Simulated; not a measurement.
Al2O3:
```yaml
crystal:
  lattice:
    - [2.91808, 0.00000, 0.00000]
    - [-1.45904, 2.52713, 0.00000]
    - [0.00000, 0.00000, 35.00000]
  atoms:
    - { symbol: O, position: [0.66667, 0.33333, 0.43951] }
    - { symbol: Al, position: [0.00000, 0.00000, 0.45698] }
    - { symbol: O, position: [0.00000, 0.00000, 0.50524] }
    - { symbol: Al, position: [0.33333, 0.66667, 0.54193] }
    - { symbol: O, position: [0.66667, 0.33333, 0.56049] }
```
The layer is periodic in x and y and isolated along z.

Relaxed with r²SCAN+D4. r²SCAN+D4 in a plane-wave PAW code gives a gap of 3.21 eV.

What gap does HSE06 give on the same cell (PAW)?

4.12 eV, 0.92 eV more. The hybrid was solved on a coarser mesh and at special points; its gap is the smallest among all of these.

Cost on shared cores: the r²SCAN+D4 run (SCF on a 18×18×1 mesh, then bands and DOS) very roughly 3 core-minutes, the HSE06 run (SCF on 9×9×1, then a few points) very roughly 9 core-minutes; the tasks are unlike.

Space group P3m1 (polar In2Se3 (zinc-blende-like)-type). The layer was typed in or built on a layer type; whether it exists free-standing was not checked. Symmetry was held in the r²SCAN+D4 relaxation; its stability against distortions is not shown here.

Potentials: the later of the program's two PAW sets.
